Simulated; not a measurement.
HgF2 at several levels of theory

One geometry, relaxed with PBE+D3(BJ), and single points on it; plane waves with PAW potentials, scalar-relativistic unless the row names spin-orbit coupling. No spin polarisation. Meshes are on the primitive cell of 3 atoms. Gaps are the least over mesh and band path; pressure is positive in compression. Smearing is Gaussian, 0.02 eV.

```yaml
crystal:
  lattice:
    - [0.00000, 2.80357, 2.80357]
    - [2.80357, 0.00000, 2.80357]
    - [2.80357, 2.80357, 0.00000]
  atoms:
    - { symbol: Hg, position: [0.00000, 0.00000, 0.00000] }
    - { symbol: F, position: [0.25000, 0.25000, 0.25000] }
    - { symbol: F, position: [0.75000, 0.75000, 0.75000] }
```

```
     level cutoff (eV) k mesh gap (eV) pressure (GPa) rough cost with bands (core-min)
PBE+D3(BJ)          420   8×8×8      0.94             0.0                               0.5
```

Task: What do r2SCAN, PBE+D3(BJ) with spin-orbit coupling, LDA give on the same cell?

Result:
| level | cutoff (eV) | k mesh | gap (eV) | pressure (GPa) | rough cost with bands (core-min) |
| --- | --- | --- | --- | --- | --- |
| r2SCAN | 500 | 8×8×8 | 1.49 | -3.1 | 0.7 |
| PBE+D3(BJ) with spin-orbit coupling | 420 | 8×8×8 | 0.54 | -0.2 | 0.7 |
| LDA | 420 | 8×8×8 | 0.69 | -8.1 | 0.5 |

Spin-orbit coupling is left out except in a row that names it, which matters for the bands of heavy elements.

Hardware used for the timed runs behind this: one thread of Arm Neoverse N1. The hosts were shared, and the program was a development build.
